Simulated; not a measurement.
Unnamed-code input:

Unnamed-code input:
```yaml
crystal:
  lattice:
    - [-2.0379868345, 2.0379868345, 2.0379868345]
    - [2.0379868345, -2.0379868345, 2.0379868345]
    - [2.0379868345, 2.0379868345, -2.0379868345]
  atoms:
    - { symbol: Na, position: [0.0, 0.0, 0.0] }
kpoints:
  mp_grid: { grid: [14, 14, 14] }
basis: { xc_grid: 2 }
hamiltonian:
  xc: pbe
  dispersion: d3bj
  pseudopotentials: { kind: paw }
scf:
  occupations: { method: gaussian, width: 0.1 }
relax:
  f_tol: 0.01
  max_steps: 60
  cell: { stress_tol: 0.008 }
output: { eigenvalues: true }
```

Output (shortened):

```
Relaxation: its limit of steps is 60 (relax.max_steps)
Pseudopotentials: kind: paw
Pseudopotential: Na, paw, valence charge 9
Functional definition: PBE
Crystal: 1 atoms, lattice volume = 33.858 Å³
Basis set: ecut = 420 eV, 675 PW (Γ), exchange–correlation on 48×48×48 points (8 copies of the dense FFT grid, shifted against one another)
Bands: 9, of which v1, the nominal top of the filled ones, is band 5 counted from 1 (4 counted from 0)
Symmetry: 48 space group operations
Space group: Im-3m (ITA 229), of the structure as read, at distance tolerance 3.2e-5 Å
k-points: 104 of 2744
Initial wavefunctions: pseudopotential atomic-orbital guess
Eigensolver: davidson
Functional: x = pbe(κ = 0.804, μ = 0.2195149727645171), c = pbe(β = 0.06672455060314922)
SCF iter   1: F=—  HF=-1486.578356 eV  |F-HF|=—  |Δ(HF+E_count)|=         —  Δρ=4.66e-4  dr2=3.83e-5  ethr=1.77e-3  ⟨swp⟩=4.9  Hψ=6012  notcnv=0
all-band conjugate gradients solve this SCF's bands
preconditioner: auto → Kerker (q_TF=auto, 2.188 Å⁻¹)
SCF iter   2: F=—  HF=-1486.578258 eV  |F-HF|=—  |Δ(HF+E_count)|=   9.78e-5  Δρ=1.67e-4  dr2=6.59e-6  ethr=4.25e-7  ⟨swp⟩=2.2  Hψ=2260  notcnv=0
SCF iter   3: F=—  HF=-1486.578278 eV  |F-HF|=—  |Δ(HF+E_count)|=   1.93e-5  Δρ=9.03e-5  dr2=2.53e-6  ethr=7.32e-8  ⟨swp⟩=2.5  Hψ=1256  notcnv=0
SCF iter   4: F=—  HF=-1486.578282 eV  |F-HF|=—  |Δ(HF+E_count)|=   4.71e-6  Δρ=3.33e-5  dr2=3.62e-7  ethr=2.81e-8  ⟨swp⟩=1.5  Hψ=945  notcnv=0
iter 5 did not close the SCF: its close was put off for the readings that it lacked (scf_convergence_deferred on its scf_iter line)
SCF iter   5: F=-1486.578282 eV  HF=-1486.578282 eV  |F-HF|=4.44e-8  |Δ(HF+E_count)|=   9.09e-8  Δρ=1.43e-5  dr2=3.25e-8  ethr=4.02e-9  ⟨swp⟩=2.0  Hψ=1261  notcnv=0
SCF iter   6: F=-1486.578282 eV  HF=-1486.578282 eV  |F-HF|=1.22e-9  |Δ(HF+E_count)|=   1.85e-8  Δρ=2.52e-6  dr2=1.11e-9  ethr=3.61e-10  ⟨swp⟩=3.3  Hψ=3648  notcnv=0
SCF 1 converged in 6 iterations: F = -1486.578282 eV  dr2 = 1.11e-9
relax step   1: F+E_penalty+E_count = -1486.57828237 eV  Δ(F+E_penalty+E_count) = +0.000e0 eV  max|allowed force component| = 0.000e0 eV/Å  Δτ_max = 0.0000 Å  P = +0.030 GPa  Ω = 33.858 Å³  (6 SCF iters, dr2 threshold 1.00e-7 eV, accepted)
density extrapolation: transplant  |δρ|_rms = 3.918e-3 e/Å³  SAD shift = 6.510e-4 e/Å³
Crystal: 1 atoms, lattice volume = 33.882 Å³
Initial density: handed on by an earlier stage of this run
Initial wavefunctions: those handed on with the density
iter 1 solved again at ethr=7.28e-11 eV; its pass at ethr=3.10e-3 eV (dr2=6.55e-9 eV) is discarded
SCF iter   1: F=—  HF=-1486.578283 eV  |F-HF|=—  |Δ(HF+E_count)|=         —  Δρ=3.08e-6  dr2=4.55e-9  ethr=7.28e-11  ⟨swp⟩=3.3  Hψ=9186  notcnv=0
preconditioner: auto → Kerker (q_TF=auto, 2.187 Å⁻¹)
SCF iter   2: F=—  HF=-1486.578286 eV  |F-HF|=—  |Δ(HF+E_count)|=   3.60e-6  Δρ=2.11e-6  dr2=2.55e-9  ethr=5.05e-11  ⟨swp⟩=1.6  Hψ=1152  notcnv=0
SCF iter   3: F=-1486.578286 eV  HF=-1486.578286 eV  |F-HF|=2.25e-11  |Δ(HF+E_count)|=  1.81e-10  Δρ=6.87e-7  dr2=1.36e-10  ethr=2.52e-11  ⟨swp⟩=3.1  Hψ=2305  notcnv=0
SCF 2 converged in 3 iterations: F = -1486.578286 eV  dr2 = 1.36e-10
relax step   2: F+E_penalty+E_count = -1486.57828611 eV  Δ(F+E_penalty+E_count) = -3.734e-6 eV  max|allowed force component| = 0.000e0 eV/Å  Δτ_max = 0.0000 Å  P = +0.024 GPa  Ω = 33.882 Å³  energy of the carried Pulay correction = -2.573e-7 eV  (3 SCF iters, dr2 threshold 2.27e-9 eV, accepted)
density extrapolation: transplant  |δρ|_rms = 3.916e-3 e/Å³  SAD shift = 2.488e-3 e/Å³
Crystal: 1 atoms, lattice volume = 33.973 Å³
iter 1 solved again at ethr=1.94e-9 eV; its pass at ethr=3.10e-3 eV (dr2=1.75e-7 eV) is discarded
SCF iter   1: F=—  HF=-1486.578288 eV  |F-HF|=—  |Δ(HF+E_count)|=         —  Δρ=1.31e-5  dr2=1.03e-7  ethr=1.94e-9  ⟨swp⟩=3.4  Hψ=9149  notcnv=0
preconditioner: auto → Kerker (q_TF=auto, 2.186 Å⁻¹)
SCF iter   2: F=—  HF=-1486.578292 eV  |F-HF|=—  |Δ(HF+E_count)|=   3.92e-6  Δρ=8.94e-6  dr2=4.92e-8  ethr=1.15e-9  ⟨swp⟩=1.0  Hψ=936  notcnv=0
SCF iter   3: F=—  HF=-1486.578292 eV  |F-HF|=—  |Δ(HF+E_count)|=   1.17e-8  Δρ=2.52e-6  dr2=3.11e-9  ethr=5.46e-10  ⟨swp⟩=1.0  Hψ=936  notcnv=0
SCF iter   4: F=-1486.578292 eV  HF=-1486.578292 eV  |F-HF|=1.27e-10  |Δ(HF+E_count)|=  8.83e-10  Δρ=6.02e-7  dr2=9.95e-11  ethr=1.58e-11  ⟨swp⟩=3.6  Hψ=2441  notcnv=0
SCF 3 converged in 4 iterations: F = -1486.578292 eV  dr2 = 9.95e-11
relax step   3: F+E_penalty+E_count = -1486.57829189 eV  Δ(F+E_penalty+E_count) = -5.784e-6 eV  max|allowed force component| = 0.000e0 eV/Å  Δτ_max = 0.0000 Å  P = +0.000 GPa  Ω = 33.973 Å³  energy of the carried Pulay correction = -1.241e-6 eV  (4 SCF iters, dr2 threshold 1.42e-9 eV, accepted)
Crystal: 1 atoms, lattice volume = 33.973 Å³
Initial wavefunctions: pseudopotential atomic-orbital guess (no wavefunctions were taken with the density)
iter 1 solved again at ethr=2.72e-8 eV; its pass at ethr=3.10e-3 eV (dr2=2.45e-6 eV) is discarded
SCF iter   1: F=—  HF=-1486.578290 eV  |F-HF|=—  |Δ(HF+E_count)|=         —  Δρ=1.20e-6  dr2=1.62e-10  ethr=2.72e-8  ⟨swp⟩=3.6  Hψ=8761  notcnv=0
preconditioner: auto → Kerker (q_TF=auto, 2.186 Å⁻¹)
SCF iter   2: F=—  HF=-1486.578293 eV  |F-HF|=—  |Δ(HF+E_count)|=   3.60e-6  Δρ=6.61e-7  dr2=6.26e-11  ethr=1.80e-12  ⟨swp⟩=2.5  Hψ=1528  notcnv=0
SCF iter   3: F=—  HF=-1486.578293 eV  |F-HF|=—  |Δ(HF+E_count)|=  5.75e-11  Δρ=1.16e-7  dr2=6.42e-12  ethr=6.95e-13 (applied; sched 1.00e-12)  ⟨swp⟩=1.5  Hψ=989  notcnv=0
SCF iter   4: F=—  HF=-1486.578293 eV  |F-HF|=—  |Δ(HF+E_count)|=  2.50e-12  Δρ=3.62e-8  dr2=6.05e-13  ethr=7.13e-14 (applied; sched 1.00e-12)  ⟨swp⟩=1.5  Hψ=988  notcnv=0
SCF iter   5: F=-1486.578293 eV  HF=-1486.578293 eV  |F-HF|=4.55e-13  |Δ(HF+E_count)|=  2.27e-13  Δρ=5.31e-9  dr2=7.23e-15  ethr=1.00e-12  ⟨swp⟩=3.6  Hψ=2396  notcnv=0
SCF 4 converged in 5 iterations: F = -1486.578293 eV  dr2 = 7.23e-15
relax step   4: F+E_penalty+E_count = -1486.57829318 eV  Δ(F+E_penalty+E_count) = -1.290e-6 eV  max|allowed force component| = 0.000e0 eV/Å  Δτ_max = 0.0000 Å  P =  0.000 GPa  Ω = 33.973 Å³  stress off target by 8.49e-5 GPa  SCF on the basis re-selected at this cell (its energy is not comparable with the rows above)  (5 SCF iters)
basis re-selected at this cell: Δ(F+E_penalty+E_count) = -1.290e-6 eV, ΔP =  0.000 GPa vs the last step
SCF converged after 5 iterations
Stability not checked (too_few_readings)
Free energy (F): -1486.578293 eV
Harris-Foulkes:  -1486.578293 eV  (|F-HF|=4.55e-13)
Internal energy: -1486.575340 eV  (E = F + TS)
E sigma→0 (E₀):  -1486.576816 eV
Entropy (-TS):   -0.002953 eV (-2.953 meV/atom)
Fermi energy:    2.106227 eV
--- Per-component energies (eV) ---
  E_band       = -237.204411
  E_kinetic    = 120.373835
  E_local      = -1416.987414  (includes V_loc(G=0)·N_el)
  E_nonlocal   = 115.173212
  E_hartree    = 516.791136
  E_xc         = -38.488175
  E_vxc        = -49.456981  (∫ρ·V_xc dr)
  E_paw        = -263.158045  (= ΣΔE_a)
  E_vpaw       = -39.889298  (= ΣTr[D̂ρ^β])
  E_aug_tail   = -0.000033  (compensation charges beyond the density's cutoff)
  E_ewald      = -520.112101
  E_disp       = -0.167756  (pairwise vdW)
  E_smearing   = -0.002953  (= −TS)
  E_closure    = 0.000000  (closes the sum)
  Σ components = -1486.578293   (vs F -1486.578293, Δ=0.00e0)
  [band-id]    e_kinetic+e_local+e_nonlocal+2·e_hartree+e_vxc+e_vpaw+e_augmentation_tail = -237.204407   (vs E_band -237.204411, Δ=3.62e-6)
--- Forces (eV/Å), atoms counted from 1 ---
  atom   1  Na     0.00000000     0.00000000     0.00000000
  max |Σ_I F_I| component: 0.0 eV/Å
--- Stress (GPa, compression-positive) ---
       -0.000085       0.000000       0.000000
        0.000000      -0.000085       0.000000
        0.000000       0.000000      -0.000085
  P = ⅓ Tr σ = -0.0001 GPa (-0.001 kbar)
  The stress holds the Pulay correction. Without it, at fixed plane waves, as pw.x and ABINIT print it: P = -0.0018 GPa
  The stress includes an estimate of the error left by incomplete SCF convergence (largest component  0.0000 GPa; it does not cover the PAW one-centre terms).
--- Band table (eV; the first three rows and the last of 104) ---
  k-point 0: bands = ["-50.8084", "-22.7079", "-22.7079", "-22.7079", "-1.3309", "14.4397", "14.4397", "14.4397", "15.4919"]
  k-point 1: bands = ["-50.8082", "-22.7103", "-22.7087", "-22.7079", "-1.2355", "13.2083", "13.8270", "14.1189", "14.7554"]
  k-point 2: bands = ["-50.8078", "-22.7171", "-22.7109", "-22.7079", "-0.9503", "11.2482", "12.9271", "13.5256", "13.8980"]
  k-point 103: bands = ["-50.8030", "-22.7426", "-22.7426", "-22.7426", "6.7933", "6.7933", "7.3342", "7.3342", "7.3342"]
  band table: 9 of 9 bands, residual norms ≤ 1.0e-3 eV
--- Relaxed structure (3 steps of the walk, 3 accepted, 1 SCFs on fresh bases) ---
  F+E_penalty+E_count = -1486.57829318 eV   max|allowed force component| = 0.000e0 eV/Å   (the final SCF, on the basis selected at the relaxed cell)
to start a new deck from the relaxed geometry:
  cell:  # Å, volume = 33.9726 Å³
    - [-2.040280058788564, 2.040280058788564, 2.040280058788564]
    - [2.040280058788564, -2.040280058788564, 2.040280058788564]
    - [2.040280058788564, 2.040280058788564, -2.040280058788564]
  atoms:
    - { symbol: Na, position: [0.0, 0.0, 0.0] }
```

Cost: about 6 core-seconds (a rough figure) on shared cores.

Symmetry was held in the PBE+D3(BJ) relaxation. The pairwise dispersion correction was not fitted to metals.

Potentials: the later of the program's two PAW sets.

The unnamed code is a plane-wave DFT program.
